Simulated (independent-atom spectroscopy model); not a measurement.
## X-ray reflectivity of CaF₂ / Cr / InP

Model calculation of the specular X-ray reflectivity by Parratt recursion with Névot-Croce roughness and Henke factors; no beam divergence or background; θ is the grazing angle of incidence, not 2θ. Photon energy 8047.8 eV; layers from the top.

| layer | density (g/cm³) | thickness (nm) | roughness of its top (nm) |
| --- | --- | --- | --- |
| CaF₂ | 2.96 | 19.4 | 0.68 |
| Cr | 6.62 | 5.57 | 0.24 |
| InP | 4.81 | substrate | 0.76 |

```
θ (°)  log₁₀ R
 0.09    -0.01
 0.13    -0.02
 0.17    -0.03
 0.21    -0.05
 0.25    -0.10
 0.29    -0.63
 0.33    -0.63
 0.37    -0.73
 0.41    -1.30
 0.45    -1.79
 0.49    -1.44
 0.53    -1.50
 0.57    -1.93
 0.61    -2.77
 0.65    -2.55
 0.69    -2.33
 0.73    -2.49
 0.77    -2.97
 0.81    -4.03
 0.85    -4.34
 0.89    -3.50
 0.93    -3.21
 0.97    -3.18
 1.01    -3.42
 1.05    -4.03
 1.09    -3.93
 1.13    -3.46
 1.17    -3.36
 1.21    -3.53
 1.25    -3.98
 1.29    -4.22
 1.33    -3.91
 1.37    -3.80
 1.41    -3.93
 1.45    -4.30
 1.49    -4.81
 1.53    -4.69
 1.57    -4.42
 1.61    -4.36
 1.65    -4.48
 1.69    -4.76
 1.73    -5.00
 1.77    -4.81
 1.81    -4.61
 1.85    -4.58
 1.89    -4.71
 1.93    -4.93
 1.97    -5.00
 2.01    -4.89
 2.05    -4.83
 2.09    -4.90
 2.13    -5.07
 2.17    -5.23
 2.21    -5.23
 2.25    -5.17
 2.29    -5.18
 2.33    -5.26
 2.37    -5.39
 2.41    -5.47
 2.45    -5.45
```

The reflectivity stays below one half from 0.29° on. Away from its ends the grid shows 10 minima deeper than 0.02 in log₁₀ R, and log₁₀ R is -5.4 at 2.45°.
